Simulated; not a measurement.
hypothetical PbTe (zinc blende)

```
CELL_PARAMETERS angstrom
      0.00000     3.66774     3.66774
      3.66774     0.00000     3.66774
      3.66774     3.66774     0.00000
ATOMIC_POSITIONS crystal
  Te 0.75000 0.75000 0.75000
  Pb 0.00000 0.00000 0.00000
```

The slice is a {100} plane (indices of the conventional cell) through the point (0.000, 0.000, 0.000) (fractional), spanned by u = [100] and v = [0 1 -1] in vectors of this cell: u (5.19 Å) and v (5.19 Å, at 90° to u). It covers one period; positions are fractions (u, v).

All values below come from PBE (plane waves to 420 eV, PAW, scalar-relativistic). k mesh 8×8×8. Near the nuclei the fields are pseudised (PAW); where an atom keeps semicore shells as valence, they peak there. PbTe was placed on the zincblende prototype; in this space group it isn't among the measured cells at hand, so it is a hypothetical phase, unless it forms under other conditions; the measured ambient cells at hand have space group No. 225. PbTe was relaxed with its symmetry unable to fall. Spin-orbit coupling is left out, though Pb and Te are heavy.

**Question.** Predict the map of the valence electron density on the slice.

**Answer.** 
```
|99988765443333333333333445678899|
|99987765443333333333333445677899|
|88887655443333333333333445567888|
|88776654433332222222333344566778|
|77766554333222222222223334556677|
|66655544332222222222222334455566|
|55554443322222222222222233444555|
|54444333222211111111122223334444|
|44443332221111111111111222333444|
|33333322211111111111111122233333|
|33333222211110000000111122223333|
|33333222111100000000011112223333|
|33332222111000000000001112222333|
|33332222111000000000001112222333|
|33332222111000000000001112222333|
|33332222111000000000001112222333|
|33332222111000000000001112222333|
|33332222111000000000001112222333|
|33332222111000000000001112222333|
|33333222111100000000011112223333|
|33333222211110000000111122223333|
|33333322211111111111111122233333|
|44443332221111111111111222333444|
|54444333222211111111122223334444|
|55554443322222222222222233444555|
|66655544332222222222222334455566|
|77766554333222222222223334556677|
|88776654433332222222333344566778|
|88887655443333333333333445567888|
|99987765443333333333333445677899|
|99988765443333333333333445678899|
|99988765543333333333333455678899|
```
Scale: ten equal steps from -2.34 (start of '0') to 1.01 (end of '9'), in the order '0123456789'. Values: log₁₀ of the valence density in e/Å³. The map has 32 points along u (one character each, u = 0 at the left) and 32 along v (v = 0 in the bottom row). The scale is logarithmic, as a density can span decades between atoms and voids.
